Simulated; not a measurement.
A starting guess for ZnIn$_{2}$O$_{4}$:

```xyz
14
Lattice="0.0000 4.3327 4.3327 4.3327 0.0000 4.3327 4.3327 4.3327 0.0000" Properties=species:S:1:pos:R:3 pbc="T T T"
In     5.4158     5.4158     5.4158
In     5.4158     3.2495     3.2495
In     3.2495     5.4158     3.2495
In     3.2495     3.2495     5.4158
Zn     2.1663     2.1663     2.1663
Zn     0.0000     0.0000     0.0000
O      7.4747     7.4747     7.4747
O      7.4747     5.5233     5.5233
O      5.5233     7.4747     5.5233
O      5.5233     5.5233     7.4747
O      3.3569     3.3569     3.3569
O      3.3569     5.3084     5.3084
O      5.3084     3.3569     5.3084
O      5.3084     5.3084     3.3569
```

**Question.** What pressure and largest force component does the unnamed program at the r²SCAN level (PAW) find here?

**Answer.** 26.4 GPa and 1.81 eV/Å.

**Question.** Cell and atoms are relaxed under the start's symmetry. What changes?

**Answer.** The volume grows by 9.4 % and the energy changes by -162 meV/atom; space group Fd-3m. Structure at the end of this first relaxation, on a coarse k-mesh:
```xyz
14
Lattice="0.0000 4.4637 4.4637 4.4637 0.0000 4.4637 4.4637 4.4637 0.0000" Properties=species:S:1:pos:R:3 pbc="T T T"
In     5.5797     5.5797     5.5797
In     5.5797     3.3478     3.3478
In     3.3478     5.5797     3.3478
In     3.3478     3.3478     5.5797
Zn     2.2319     2.2319     2.2319
Zn     0.0000     0.0000     0.0000
O      7.7581     7.7581     7.7581
O      7.7581     5.6331     5.6331
O      5.6331     7.7581     5.6331
O      5.6331     5.6331     7.7581
O      3.4013     3.4013     3.4013
O      3.4013     5.5262     5.5262
O      5.5262     3.4013     5.5262
O      5.5262     5.5262     3.4013
```

The cell is a constructed one: a structure type filled with these elements; the Crystallography Open Database copy checked does not list it. Whether it is the stable phase at ambient conditions was not checked. The cell was relaxed with r²SCAN under the symmetry of its start; whether a distortion lowers the energy is not shown.

Potentials: the earlier of the program's two PAW sets. The files were generated under PBE; for other functionals the program regenerates the frozen cores, and for LDA and PBEsol the local potential too.
